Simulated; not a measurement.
Formation energies at 0 K from r²SCAN (plane waves, PAW), against the elements in the same set-up, with no fitted corrections:

```tsv
phase	ΔH_f (eV/atom)
MoPt, Pmma (Mo on 2e, Pt on 2f)	-0.353
Mo3Pt, A15 (Cr3Si type)	-0.102
MoPt2, Immm (Mo on 2a, Pt on 4i)	-0.391
```

Is MoPt2, Immm (Mo on 2a, Pt on 4i) stable against these phases and the elements?

The lowest competing mixture is 0.67 MoPt + 0.33 Pt (fractions of atoms) at -0.236 eV/atom, so it lies 156 meV/atom below it and is stable within this set. The full set behind this holds at least three quarters of the ordered compounds of these elements in the selection from the Crystallography Open Database that was checked; others could change the result.

Standing as an ambient phase not checked: MoPt2, Immm (Mo on 2a, Pt on 4i); MoPt, Pmma (Mo on 2e, Pt on 2f); Mo3Pt, A15 (Cr3Si type). Perhaps ordered models of mixed-site phases: MoPt, Pmma (Mo on 2e, Pt on 2f). All cells were relaxed under the symmetry of their starts (and spin orders); stability against distortions was not tested throughout. Rows with no word on spin ran without spin polarisation. Spin–orbit coupling is left out wherever it is not named.

Potentials: the later of the program's two PAW sets.

Formation energies count from the lowest solids of the elements computed at the same level, not from gases.
